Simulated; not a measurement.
## How far into the infrared does it pass?

Screening note. A window passes light between its electronic edge and the onset of multiphonon absorption; heavy ions push the second out, at a cost in hardness.

The yardstick is sapphire. The long-wave limit is put at 2 times the highest longitudinal optical frequency, where two-phonon absorption ends; thick plates already absorb at somewhat shorter wavelengths.

Where the numbers come from: gap: HSE06, on its own or a semilocal cell; ω_LO: LDA, linear response at the zone centre; ε∞: LDA, linear response, mean over directions (which differ by under 30 %). Cells of the HSE06 gaps: the r²SCAN cell for GaAlN2 (P3m1, hP4); its own cell for sapphire, ZrO2, LaAlO3.

Working rules: short edge = 1.2398 μm·eV/E_g; long limit = 10⁴/(2 ω_LO); octaves = log₂(long/short); Fresnel loss = ((n − 1)/(n + 1))², n = √ε∞.

```csv
crystal,E_g (eV),ω_LO (cm⁻¹),ε∞,short-wave edge (μm),long-wave limit (μm),octaves,loss per surface (%)
"GaAlN2 (P3m1, hP4)",4.21,828,5.03,0.2945,6.039,4.4,14.7
"sapphire (α-Al2O3), reference",8.16,898,3.23,0.1519,5.568,5.2,8.1
ZrO2 (P4₂/nmc),5.74,728,5.60,0.2160,6.868,5.0,16.5
LaAlO3 (R-3c),5.46,748,4.76,0.2271,6.684,4.9,13.8
```

Runs started from generated or typed cells of the structure named: sapphire (for some of its values); ZrO2. No claim is made that these are known or stable phases: GaAlN2 (P3m1, hP4). Over 15 meV/atom above the lowest phase of their formula at hand: ZrO2 (27 meV/atom, r²SCAN). Known as high-temperature phases, here as static cells: ZrO2. Spin–orbit coupling is left out unless named; it moves the gap of GaAlN2 (P3m1, hP4), ZrO2 by under 0.05 eV; no shift is given for LaAlO3.

Arithmetic for LaAlO3:

short-wave edge: 1.2398/5.46 = 0.2271 μm; long-wave limit: 10⁴/(2 × 748) = 6.684 μm; octaves: log₂(6.684/0.2271) = 4.9; loss per surface: 100 × ((√4.76 − 1)/(√4.76 + 1))² = 13.8 %.

By long-wave limit (highest first): ZrO2 (6.868 ± 0.21) ≈ LaAlO3 (6.684 ± 0.20), GaAlN2 (P3m1, hP4) (6.039 ± 0.18), sapphire (5.568 ± 0.17). The ± follows from allowances picked for this note (ω_LO 3 %), carried to first order and added in quadrature; ≈ joins neighbours closer than their two ± added in quadrature. 3 of the 3 others clearly beat the reference on this figure.

Stability in moist air and impurity bands are not computed, and an indirect edge absorbs weakly at first. ε∞ is the long-wavelength electronic value; dispersion raises indices towards the gap. HSE06 gaps come from coarse meshes and special points. Where several phases of a formula are at hand, those over 0.1 eV/atom above the lowest were not drawn (by r²SCAN where it compared them, else by the largest value; a layered or molecular lowest phase counts only with a dispersion term); other phases could lie lower still. Crystals of Pb, Bi, Tl or Hg, those whose gap spin–orbit coupling moves by over 0.3 eV, and those of Te, I or Sb with no such test at hand were not drawn. The rows are a sample and no shortlist: familiar crystals first, some related and some not, whatever their agreement with measurement; tables with many equal figures were not kept. Limits of the draw: gap over 1.2 eV, no hydrogen; for ε, a gap over 0.5 eV at its level, values under 300, no layered crystals; no unfamiliar magnets, and cubic perovskites only if shown or known to be stable. As a rule kept out of such tables: 4f compounds, open-shell compounds run without a Hubbard term, cells found unstable in the tests at hand, cells close to a higher symmetry, and runs set to a pressure or over 12 % in volume from the crystal's fullest run.
